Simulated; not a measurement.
ScS:
```
CELL_PARAMETERS angstrom
      0.00000     2.60868     2.60868
      2.60868     0.00000     2.60868
      2.60868     2.60868     0.00000
ATOMIC_POSITIONS crystal
  Sc 0.50000 0.50000 0.50000
  S  0.00000 0.00000 0.00000
```

Relaxed with PBE. Special points in fractions of this cell's reciprocal vectors: Γ (0.000, 0.000, 0.000); X (0.500, 0.000, 0.500); U (0.625, 0.250, 0.625); K (0.375, 0.375, 0.750); L (0.500, 0.500, 0.500); W (0.500, 0.250, 0.750).

**Question.** List the band energies nearest the Fermi level at these points for PBE (plane waves, PAW).

**Answer.** In eV from the Fermi level; about four levels below and three above (degenerate sets whole), none deeper than 8.9 eV; points with the same levels are listed once.

```csv
k,below,above
Γ,-3.04 -3.04 -3.04 -0.32 -0.32 -0.32,0.16 0.16 2.37
X,-6.37 -4.26 -4.26 -2.15,0.99 2.19 2.19
U,-6.08 -5.85 -4.68 -0.49,1.87 2.03 2.29
L,-7.45 -4.98 -4.98,1.67 1.67 1.91
W,-5.75 -5.75 -5.40,0.74 0.74 1.84
```

Space group Fm-3m (rock salt). The workflow started from an entry of the Crystallography Open Database (COD). Whether it is the stable phase at ambient conditions was not checked. Symmetry was held in the PBE relaxation; whether a distortion lowers the energy is not shown. No spin polarisation was allowed. With an odd number of electrons in the cell and no spin polarisation, the count alone makes it a metal.

Potentials: the later of the program's two PAW sets.
